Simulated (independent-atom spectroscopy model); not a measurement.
## X-ray reflectivity of V / AlN / W / TiSi₂ / GaN

Model calculation of the specular X-ray reflectivity by Parratt recursion with Névot-Croce roughness and Henke factors; no beam divergence or background; θ is the grazing angle of incidence, not 2θ. Photon energy 8047.8 eV; layers from the top.

```csv
layer,density (g/cm³),thickness (nm),roughness of its top (nm)
V,5.63,47.6,0.34
AlN,3.02,23.9,0.12
W,17.85,23.8,0.69
TiSi₂,3.8,4.5,0.89
GaN,6.15,substrate,0.38
```

(θ (°), log₁₀ R): (0.060, -0.02), (0.070, -0.02), (0.080, -0.02), (0.090, -0.02), (0.100, -0.03), (0.110, -0.03), (0.120, -0.03), (0.130, -0.04), (0.140, -0.04), (0.150, -0.04), (0.160, -0.05), (0.170, -0.05), (0.180, -0.05), (0.190, -0.06), (0.200, -0.06), (0.210, -0.07), (0.220, -0.07), (0.230, -0.08), (0.240, -0.09), (0.250, -0.10), (0.260, -0.11), (0.270, -0.12), (0.280, -0.13), (0.290, -0.15), (0.300, -0.18), (0.310, -0.22), (0.320, -0.29), (0.330, -0.40), (0.340, -0.51), (0.350, -0.75), (0.360, -0.69), (0.370, -0.71), (0.380, -1.43), (0.390, -1.04), (0.400, -0.70), (0.410, -0.85), (0.420, -1.86), (0.430, -1.31), (0.440, -0.78), (0.450, -0.82), (0.460, -1.44), (0.470, -1.40), (0.480, -0.80), (0.490, -0.77), (0.500, -1.11), (0.510, -1.42), (0.520, -0.95), (0.530, -0.82), (0.540, -1.00), (0.550, -1.57)

The reflectivity stays below one half from 0.33° on. Away from its ends the grid shows 5 minima deeper than 0.02 in log₁₀ R, and log₁₀ R is -1.6 at 0.55°.
